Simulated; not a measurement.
## Ta3Sb: a bulk modulus from differences

The cell was reached from a generator's guess, though it ends in a space group that the part of the Crystallography Open Database at hand lists for this formula.

Level of theory: DFT PBE, scalar-relativistic, plane waves, PAW. Cutoff 420 eV, Γ-centred 6×6×6 mesh (8-atom cell), Gaussian smearing of 0.10 eV, no spin polarisation.

```
Ta Sb
1.0
     5.29717    0.00000    0.00000
     0.00000    5.29717    0.00000
     0.00000    0.00000    5.29717
Ta Sb
6 2
Direct
  0.25000 0.00000 0.50000
  0.50000 0.75000 0.00000
  0.75000 0.00000 0.50000
  0.50000 0.25000 0.00000
  0.00000 0.50000 0.75000
  0.00000 0.50000 0.25000
  0.00000 0.00000 0.00000
  0.50000 0.50000 0.50000
```

The cell was set to several volumes, with shape and atoms relaxed at each where symmetry leaves them free. Pressure is positive in compression, and energies count from the lowest row. No row has a gap on its mesh.

```csv
row,V (Å³/atom),P (GPa),ΔE (meV/atom)
1,16.350,31.39,195.3
2,16.908,?,?
3,17.465,13.20,43.4
4,18.022,6.07,10.2
5,18.580,-0.01,0.0
6,19.137,-5.17,9.3
7,19.695,-9.58,35.3
8,20.438,-14.46,91.6
```

Question: Find B = −V·ΔP/ΔV from rows 4 and 6 and from rows 1 and 3, and from the two its slope B′ and its value B0 at zero pressure.

Answer: Rows 4 and 6 give −(18.022 + 19.137)/2 × (-5.17 − (6.07))/(19.137 − 18.022) = 187.3 GPa at a mean pressure of 0.45 GPa. Rows 1 and 3 give −(16.350 + 17.465)/2 × (13.20 − (31.39))/(17.465 − 16.350) = 275.8 GPa at a mean pressure of 22.30 GPa. So B′ = (275.8 − 187.3)/(22.30 − (0.45)) = 4.05 and B0 = 187.3 − 4.05 × (0.45) = 185.5 GPa. A third-order Birch–Murnaghan fit to all the energies gives B0 = 186.8 GPa and B′ = 4.3.

Question: Estimate the pressure and energy of row 2.

Answer: From row 5, V0 = 18.580 × (1 + (-0.01)/185.5) = 18.579 Å³/atom. Murnaghan's form P = (B0/B′)·[(V0/V)^B′ − 1] gives (185.5/4.05) × [(18.579/16.908)^4.05 − 1] = 21.29 GPa; the computed pressure is 21.57 GPa, so the estimate is off by -0.28 GPa. The work of compression from row 3, with the mean of the two pressures, gives ΔE = 43.4 + (21.29 + 13.20)/2 × (17.465 − 16.908)/160.2 × 1000 = 103.4 meV/atom (1 eV/Å³ = 160.2 GPa); the computed value is 103.5 meV/atom.

Spin–orbit coupling, which can matter for Sb and Ta, is left out. All volumes keep the k mesh of the relaxed cell. A later test with randomly moved atoms came back to the same energy, though modes that don't fit the test's cell weren't probed.

Wall-clock times with 8 atoms in the input, where recorded: PBE single point (7 runs), 10 to 17 s each; PBE cell relaxation (2 runs), 12 to 54 s each. They ran on one thread of Arm Neoverse V2. Launch command: `dft run input.yaml --threads 1 --pin off --max-ram 2560MiB --backend cpu --events-out ev --progress --plain --runs-dir out`. This isn't a like-for-like benchmark. The hosts were shared, and the program was a development build.
